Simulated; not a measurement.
CaCd₂As₂:
```yaml
crystal:
  lattice:
    - [4.44761, 0.00000, 0.00000]
    - [-2.22380, 3.85174, 0.00000]
    - [0.00000, 0.00000, 7.22387]
  atoms:
    - { symbol: As, position: [0.33333, 0.66667, 0.23545] }
    - { symbol: As, position: [0.66667, 0.33333, 0.76455] }
    - { symbol: Cd, position: [0.33333, 0.66667, 0.63413] }
    - { symbol: Cd, position: [0.66667, 0.33333, 0.36587] }
    - { symbol: Ca, position: [0.00000, 0.00000, 0.00000] }
```

Relaxed with PBE. Special points in fractions of this cell's reciprocal vectors: Γ (0.000, 0.000, 0.000); M (0.500, 0.000, 0.000); K (0.333, 0.333, 0.000); A (0.000, 0.000, 0.500); L (0.500, 0.000, 0.500); H (0.333, 0.333, 0.500).

### Question
List the band energies nearest the valence-band maximum at these points for PBE (plane waves, PAW).

### Answer
In eV from the valence-band maximum; about four levels below and three above (degenerate sets whole), none deeper than 8.9 eV; points with the same levels are listed once.

| k | below | above |
|---|---|---|
| Γ | -1.25 -1.25 -0.24 0.00 0.00 | 0.21 0.77 2.39 |
| M | -2.91 -2.07 -2.03 -1.23 | 1.03 2.18 2.67 |
| K | -3.70 -2.30 -2.30 -1.87 | 2.35 2.59 2.59 |
| A | -0.89 -0.89 -0.55 -0.55 | 0.57 1.55 2.64 2.64 |
| L | -2.20 -2.11 -1.17 -1.01 | 1.40 1.66 1.78 |
| H | -3.21 -2.64 -1.46 -1.46 | 1.89 1.89 3.28 |

Space group P-3m1. The workflow started from an entry of the Crystallography Open Database (COD). Its standing as an ambient phase is unchecked. The cell was relaxed with PBE under the symmetry of its start; whether a distortion lowers the energy is not shown. Spin–orbit coupling is left out wherever it is not named.

Potentials: the later of the program's two PAW sets.
